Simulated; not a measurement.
ZnSn2N and its competing phases

These are results of DFT PBE, scalar-relativistic, plane waves, PAW, not measurements. All cells share a 420 eV cutoff and Γ-centred k meshes spaced about 0.3 Å⁻¹ or finer (0.25 for metals, 2π included). No spin polarisation.

The zero of energy is the elements' standard structures at the same level (N₂ as a molecule); no fitted shifts are applied. The references include grey tin.

All energies are static (0 K, no zero-point motion). An odd number of electrons in the primitive cell allows no gap without spin; a larger cell or a magnetic state could open one.

The competitors are the elements and 7 reference phases of this chemical system (from databases or known types: Zn2Sn, Zn3N2, Zn3Sn, Zn3SnN, ZnSn2N2, ZnSn3, ZnSnN2), relaxed at the same level; other known phases may be missing.

The candidate was reached from: BC2N type (Pmm2).

```
Zn Sn N
1.0
     3.51638    0.00000    0.00000
     0.00000    3.62042    0.00000
     0.00000    0.00000    6.71975
Zn Sn N
1 2 1
Direct
  0.50000 0.00000 0.21414
  0.00000 0.00000 0.88879
  0.00000 0.50000 0.54417
  0.50000 0.50000 0.35390
```

**Question.** Into what would it decompose?

**Answer.** Its formation energy is 0.248 eV/atom. The lowest competing mixture at this composition is this:

```csv
phase,space group,source,share of atoms,ΔE_f (eV/atom)
Zn,-,element,0.2500,-0.0039
Sn,-,element,0.5000,0.000
N₂ gas,-,element,0.2500,0.000
```

The lowest database cell of Zn (-0.0039) lies slightly below the reference, hence the non-zero entry.

The mixture lies at -0.001 eV/atom, and the candidate lies 0.25 eV/atom above it. The candidate matches no cell in the subsets of the Crystallography Open Database and the Materials Project at hand. Such a cell could exist only far from equilibrium.
